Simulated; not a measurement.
A starting guess for KCl:

```yaml
crystal:
  lattice:
    - [0.00000, 3.14395, 3.14395]
    - [3.14395, 0.00000, 3.14395]
    - [3.14395, 3.14395, 0.00000]
  atoms:
    - { symbol: K, position: [0.00000, 0.00000, 0.00000] }
    - { symbol: Cl, position: [0.50000, 0.50000, 0.50000] }
```

Q: What pressure does PBEsol in a plane-wave PAW code find here?

A: -0.4 GPa.

Q: Cell and atoms are relaxed under the start's symmetry. What changes?

A: The volume shrinks by 2.1 % and the energy changes by -1 meV/atom; space group Fm-3m. Structure at the end of this first relaxation, on a 7×7×7 k-mesh:
```yaml
crystal:
  lattice:
    - [0.00000, 3.12140, 3.12140]
    - [3.12140, 0.00000, 3.12140]
    - [3.12140, 3.12140, 0.00000]
  atoms:
    - { symbol: K, position: [0.00000, 0.00000, 0.00000] }
    - { symbol: Cl, position: [0.50000, 0.50000, 0.50000] }
```

The PBEsol relaxation kept the symmetry of its start.

Potentials: the later of the program's two PAW sets.
